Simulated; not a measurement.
Ba3SnS4 in 6 trial structures

Ba3SnS4 was placed in 6 structures, taken from a database of computed structures, borrowed from other compounds or built from prototypes, and relaxed with PBEsol and then r2SCAN+rVV10, symmetry kept. Energies are static, from a final single point; gaps are the least over its mesh and special points. Computed values for non-magnetic cells; some structures come from databases, others from prototypes and may be hypothetical.

```csv
start,ends in,volume (Å³/atom),"energy, r2SCAN+rVV10 (meV/atom)","gap, r2SCAN+rVV10 (eV)",shaken (PBEsol)
Li3SbS4 type (No. 121),I-42m,32.55,213,1.14,falls 311 meV
Ca3CdO4 type (No. 65),Cmmm,30.67,5,2.06,falls 3 meV
Mn3CdTe4 type (No. 160),R3m,36.02,216,2.18,falls 212 meV
database cell Pm-3m (8 atoms),Pm-3m,30.81,5,1.10,falls 60 meV
Na3PSe4 type (No. 217),I-43m,27.07,119,1.24,falls 49 meV
Ca3MnO4 type (No. 12),C2/m,30.59,0,2.06,not tested
```
Energies count from the lowest cell; the last column tells what a randomly displaced small cell does when relaxed without symmetry, which tests only the distortions that fit it.

The two lowest cells, from Ca3MnO4 type (No. 12) and Ca3CdO4 type (No. 65), differ by 5 meV an atom, too little for a functional to decide. With PBEsol alone and the shaken cells counted, the lowest of the cells computed is the shaken one from Li3SbS4 type (No. 121) (R3m), about 49 meV an atom below the lowest symmetric cell, that from Ca3MnO4 type (No. 12). Other structures, not tried here, could lie lower.

The falls are PBEsol's, in meV an atom on the shaken cell's own mesh; a cell that falls isn't a minimum, and its place in the table may change once it distorts.

The cells in order of energy (the first three):
- Ca3MnO4 type (No. 12): C2/m, 30.59 Å³ an atom. Ba has 6 S at 3.13–3.15 Å; Ba has 6 S at 3.11–3.23 Å; Sn has 6 S at 3.04–3.05 Å; S has 2 Sn at 3.04 Å and 4 Ba at 3.11–3.20 Å; S has 1 Sn at 3.05 Å and 5 Ba at 3.13–3.23 Å.
- Ca3CdO4 type (No. 65): Cmmm, 30.67 Å³ an atom. Ba is surrounded by 6 S at 3.20 Å; Ba is surrounded by 6 S at 3.13 Å; Sn is surrounded by 6 S at 3.05–3.07 Å; S is surrounded by 1 Sn at 3.05 Å and 5 Ba at 3.13–3.20 Å; S is surrounded by 2 Sn at 3.07 Å and 4 Ba at 3.13–3.20 Å.
- database cell Pm-3m (8 atoms): Pm-3m, 30.81 Å³ an atom. Ba has 6 S at 3.14 Å; Sn has 6 S at 3.14 Å; S has 6 Ba at 3.14 Å; S has 2 Sn at 3.14 Å and 4 Ba at 3.14 Å.

The lowest symmetric cell:
```yaml
crystal:
  lattice:
    - [7.31626, -2.21578, -0.00752]
    - [7.31626, 2.21578, -0.00752]
    - [-1.32253, 0.00000, 7.54919]
  atoms:
    - { symbol: Ba, position: [0.50000, 0.50000, 0.50000] }
    - { symbol: Ba, position: [0.75102, 0.75102, 0.24543] }
    - { symbol: Ba, position: [0.24898, 0.24898, 0.75457] }
    - { symbol: Sn, position: [0.00000, 0.00000, 0.00000] }
    - { symbol: S, position: [0.38230, 0.38230, 0.11713] }
    - { symbol: S, position: [0.61770, 0.61770, 0.88287] }
    - { symbol: S, position: [0.12377, 0.12377, 0.36359] }
    - { symbol: S, position: [0.87623, 0.87623, 0.63641] }
```

Spin-orbit coupling is left out.

Wall time of the runs with 8 atoms in the input: r2SCAN+rVV10 single point (6 runs), 11 to 46 s each; PBEsol relaxation (11 runs), 7.4 s to 7.1 min each; r2SCAN+rVV10 relaxation (6 runs), 25 s to 7.2 min each. They ran on 4 threads of various AMD EPYC, Arm Neoverse and Intel Xeon processors. Launch command: `dft run input.yaml --threads 4 --pin off --max-ram 4608MiB --backend cpu --events-out ev --progress --plain --runs-dir out`. Each time covers all that its run computed. The hosts were shared with other jobs. The program was a development build.
